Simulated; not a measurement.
GdTl3:
```yaml
crystal:
  lattice:
    - [0.00000, 4.75017, 4.75017]
    - [4.75017, 0.00000, 4.75017]
    - [4.75017, 4.75017, 0.00000]
  atoms:
    - { symbol: Gd, position: [0.00000, 0.00000, 0.00000] }
    - { symbol: Tl, position: [0.50000, 0.00000, 0.00000] }
    - { symbol: Tl, position: [0.00000, 0.50000, 0.00000] }
    - { symbol: Tl, position: [0.00000, 0.00000, 0.50000] }
    - { symbol: Gd, position: [0.50000, 0.50000, 0.50000] }
    - { symbol: Tl, position: [0.00000, 0.50000, 0.50000] }
    - { symbol: Tl, position: [0.50000, 0.00000, 0.50000] }
    - { symbol: Tl, position: [0.50000, 0.50000, 0.00000] }
```

Relaxed with r²SCAN. The run started spin-polarised and ended antiferromagnetic, with the two Gd moments of the cell opposed.

Problem. Map the valence electron density (e/Å³), cut off at 3 on the plane through (0.000, 0.000, 0.000) spanned by u = [1, 1, 0] and v = [1, -1, 0] in lattice vectors, from the unnamed program at the r²SCAN level (PAW).

Solution. x is the fraction of u, y of v (the angle between them is 90°; rows are the nearest grid lines); atoms in the plane: Gd at (0.00, 0.00), Gd at (0.50, 0.50), Tl at (0.25, 0.25), Tl at (0.75, 0.75), Tl at (0.25, 0.75), Tl at (0.75, 0.25), Tl at (0.00, 0.50), Tl at (0.50, 0.00).
```
y \ x   0.000  0.100  0.175  0.275  0.375  0.450  0.550  0.625  0.725  0.825  0.900   1.00
------  -----  -----  -----  -----  -----  -----  -----  -----  -----  -----  -----  -----
1.00     3.00  0.329  0.109  0.130  0.156   3.00   3.00  0.156  0.130  0.109  0.329   3.00
0.912    3.00  0.192  0.201  0.422  0.143   1.31   1.31  0.143  0.422  0.201  0.192   3.00
0.853   0.777  0.123  0.461   1.78  0.146  0.404  0.404  0.146   1.78  0.461  0.123  0.777
0.765   0.127  0.113   1.08   3.00  0.173  0.122  0.122  0.173   3.00   1.08  0.113  0.127
0.706   0.213  0.124  0.916   3.00  0.167  0.116  0.116  0.167   3.00  0.916  0.124  0.213
0.618    1.52  0.191  0.278  0.869  0.130  0.800  0.800  0.130  0.869  0.278  0.191   1.52
0.529    3.00  0.345  0.103  0.160  0.123   3.00   3.00  0.123  0.160  0.103  0.345   3.00
0.471    3.00  0.345  0.103  0.160  0.123   3.00   3.00  0.123  0.160  0.103  0.345   3.00
0.382    1.52  0.191  0.278  0.869  0.130  0.800  0.800  0.130  0.869  0.278  0.191   1.52
0.294   0.213  0.124  0.916   3.00  0.167  0.116  0.116  0.167   3.00  0.916  0.124  0.213
0.235   0.127  0.113   1.08   3.00  0.173  0.122  0.122  0.173   3.00   1.08  0.113  0.127
0.147   0.777  0.123  0.461   1.78  0.146  0.404  0.404  0.146   1.78  0.461  0.123  0.777
0.0882   3.00  0.192  0.201  0.422  0.143   1.31   1.31  0.143  0.422  0.201  0.192   3.00
0.000    3.00  0.329  0.109  0.130  0.156   3.00   3.00  0.156  0.130  0.109  0.329   3.00
```

The density is the valence pseudo-density with augmentation charge, so density and ELF within about 1 Å of a nucleus are not all-electron values.

Space group Pm-3m (Cu3Au type). The workflow started from a Materials Project entry (that database holds measured and hypothetical structures alike); the Crystallography Open Database files this formula in space group No. 221, but the cells were not matched. Its standing as an ambient phase is unchecked. The cell was relaxed with r²SCAN under the symmetry of its start, as lowered by the spin order; whether a distortion lowers the energy is not shown. Magnetic state: antiferromagnetic, chosen from 4 collinear starts compared on coarse meshes (ties went to the first, and starts can fall back to one state), not a proven ground state. The 4f shell is in the valence, and the state reached may lie above the lowest one. Other orbital occupations within this spin state were not tried. No Hubbard U is applied. Spin–orbit coupling is left out wherever it is not named.

Potentials: the later of the program's two PAW sets.
